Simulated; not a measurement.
Task: Each is relaxed and computed with DFT-r²SCAN with PAW potentials. Which is the only one with a gap?
A. FeS2, Pa-3 (Fe on 4a, S on 8c)
B. FeB, Cmcm (Fe on 4c, B on 4c)
C. FeH, rock salt
D. BaFe2P2, I4/mmm (Ba on 2a, Fe on 4d, P on 4e)

Result: A, FeS2, Pa-3 (Fe on 4a, S on 8c). FeS2: gap 0.91 eV (indirect); BaFe2P2: metal; FeB: metal; FeH: metal. Spin orders computed, not proven ground states: FeB, Cmcm (Fe on 4c, B on 4c) ferromagnetic; FeH, rock salt ferromagnetic. Standing as an ambient phase not checked: BaFe2P2, I4/mmm (Ba on 2a, Fe on 4d, P on 4e); FeB, Cmcm (Fe on 4c, B on 4c); FeH, rock salt. Began spin-polarised and lost the moments: FeS2, Pa-3 (Fe on 4a, S on 8c). All cells were relaxed under the symmetry of their starts (and spin orders); stability against distortions was not tested throughout. Rows with no word on spin ran without spin polarisation. Scalar-relativistic: spin–orbit coupling is off unless named, which matters more the heavier the elements.

Potentials: the later of the program's two PAW sets.
